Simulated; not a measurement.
Starting cell, BaClF (space group P4/nmm):

```yaml
crystal:
  lattice:
    - [8.56714, 0.00000, 0.00000]
    - [4.28357, 4.28357, 0.00000]
    - [0.00000, 0.00000, 7.03814]
  atoms:
    - { symbol: Ba, position: [0.75000, 0.50000, 0.79422] }
    - { symbol: Ba, position: [0.25000, 0.50000, 0.79422] }
    - { symbol: Ba, position: [0.25000, 0.00000, 0.20578] }
    - { symbol: Ba, position: [0.75000, 0.00000, 0.20578] }
    - { symbol: Cl, position: [0.25000, 0.00000, 0.64904] }
    - { symbol: Cl, position: [0.75000, 0.00000, 0.64904] }
    - { symbol: Cl, position: [0.75000, 0.50000, 0.35096] }
    - { symbol: Cl, position: [0.25000, 0.50000, 0.35096] }
    - { symbol: F, position: [0.00000, 0.00000, 0.00000] }
    - { symbol: F, position: [0.50000, 0.00000, 0.00000] }
    - { symbol: F, position: [0.00000, 0.50000, 0.00000] }
    - { symbol: F, position: [0.50000, 0.50000, 0.00000] }
```

The atoms are displaced by Q × the pattern below (from a DFPT mode at M = (0.5, 0.5, 0.0), largest move 1; Q in Å), at fixed cell. It is one choice among 2 degenerate patterns. (q is in reciprocal vectors of the primitive cell; the cell shown is doubled to hold the pattern.)

```tsv
atom	x	y	z
Ba3	0.000	0.000	0.081
Ba4	0.000	0.000	-0.081
Cl5	0.000	0.000	-0.097
Cl6	0.000	0.000	0.097
F9	-1.000	0.000	0.000
F10	1.000	0.000	0.000
F11	0.000	1.000	0.000
F12	0.000	-1.000	0.000
```

Atoms not listed stay in place.

The numbers are results of LDA (plane waves to 420 eV, PAW, scalar-relativistic), not measurements. k mesh 8×8×5 (Γ-centred), Fermi-Dirac smearing 0.05 eV. BaClF was relaxed with its symmetry unable to fall.

| Q (Å) | −dE/dQ from forces (eV/Å) |
|---|---|
| -0.280 | 8.498 |
| -0.233 | 6.805 |
| -0.187 | 5.266 |
| -0.140 | 3.846 |
| -0.093 | 2.514 |
| -0.047 | 1.242 |
| 0.000 | 0.000 |
| 0.047 | -1.242 |
| 0.093 | -2.514 |
| 0.140 | -3.846 |
| 0.187 | -5.266 |
| 0.233 | -6.805 |
| 0.280 | -8.498 |

Q: What harmonic wavenumber does the curvature at Q = 0 give?

A: 303 cm⁻¹. E″ = 26.51 eV/Å², M = Σ mᵢ|uᵢ|² = 78.5 u, ν̃ = 521.5·√(|E″|/M).

(A displaced cell: forces are minus the slopes of the energy, force constants its curvatures, and phonons follow from these.)
